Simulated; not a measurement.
Mo2ZrC2O2:
```
CELL_PARAMETERS angstrom
      3.02348     0.00000     0.00000
     -1.51174     2.61841     0.00000
      0.00000     0.00000    42.00000
ATOMIC_POSITIONS crystal
  O  0.66667 0.33333 0.40728
  Mo 0.33333 0.66667 0.43534
  C  0.66667 0.33333 0.46526
  Zr 0.00000 0.00000 0.50000
  C  0.33333 0.66667 0.53474
  Mo 0.66667 0.33333 0.56466
  O  0.33333 0.66667 0.59272
```
Free-standing layer in the xy plane with vacuum along z and no interaction between images.

Relaxed with PBE.

Problem. Tabulate the total density of states from PBE (plane waves, PAW).

Solution. States/eV per cell of 7 atoms, means over 0.25 eV bins, energy of the bin centre from the Fermi level.

```tsv
E (eV)	total
-7.90	0.00
-7.65	0.00
-7.40	0.06
-7.15	0.98
-6.90	2.22
-6.65	3.68
-6.40	1.89
-6.15	8.34
-5.90	2.90
-5.65	7.84
-5.40	5.53
-5.15	5.33
-4.90	8.49
-4.65	5.07
-4.40	6.05
-4.15	5.19
-3.90	6.19
-3.65	7.54
-3.40	2.64
-3.15	5.76
-2.90	1.89
-2.65	2.12
-2.40	1.77
-2.15	2.35
-1.90	3.40
-1.65	4.62
-1.40	4.73
-1.15	3.09
-0.90	1.09
-0.65	0.76
-0.40	0.43
-0.15	0.06
0.10	0.31
0.35	0.81
0.60	4.60
0.85	3.63
1.10	4.13
1.35	5.63
1.60	3.36
1.85	4.66
2.10	4.35
2.35	5.53
2.60	6.27
2.85	6.29
3.10	7.53
3.35	3.86
3.60	6.11
3.85	4.34
4.10	3.35
4.35	3.04
4.60	2.73
4.85	2.21
```

Space group P-3m1 (ordered double-metal MXene-type). The layer was typed in or built on a layer type; whether it exists free-standing was not checked. The PBE relaxation kept the symmetry of its start; its stability against distortions is not shown here. No spin polarisation was allowed. No Hubbard U is applied. A small band overlap can be real or an error of a semilocal functional. Scalar-relativistic: spin–orbit coupling is off unless named, which matters more the heavier the elements.

Potentials: the later of the program's two PAW sets.
